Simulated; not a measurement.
**Question.** Each is relaxed and computed with an electronic-structure code at the PBE level (PAW). Which is the only metal?
(A) ZrGe2, Cmcm (Zr on 4c, Ge on 4c, Ge on 4c)
(B) GeF4, I-43m (Ge on 2a, F on 8c)
(C) ZrS2, CdI2 type
(D) ZrS3, P2_1/m (Zr on 2e, S on 2e, S on 2e, S on 2e)

**Answer.** A, ZrGe2, Cmcm (Zr on 4c, Ge on 4c, Ge on 4c). ZrGe2: metal; ZrS3: gap 1.14 eV (indirect); GeF4: gap 5.69 eV (indirect); ZrS2: gap 1.14 eV (indirect). Relaxed far from the usual cell of the phase: ZrS2, CdI2 type. Standing as an ambient phase not checked: ZrGe2, Cmcm (Zr on 4c, Ge on 4c, Ge on 4c); ZrS3, P2_1/m (Zr on 2e, S on 2e, S on 2e, S on 2e); GeF4, I-43m (Ge on 2a, F on 8c). Weakly bound layers, chains or molecules computed without a dispersion correction, so cells and soft constants are ill determined: ZrS3, P2_1/m (Zr on 2e, S on 2e, S on 2e, S on 2e); GeF4, I-43m (Ge on 2a, F on 8c); ZrS2, CdI2 type. All cells were relaxed under the symmetry of their starts (and spin orders); stability against distortions was not tested throughout. Rows with no word on spin ran without spin polarisation. Scalar-relativistic: spin–orbit coupling is off unless named, which matters more the heavier the elements.

Potentials: the earlier of the program's two PAW sets.
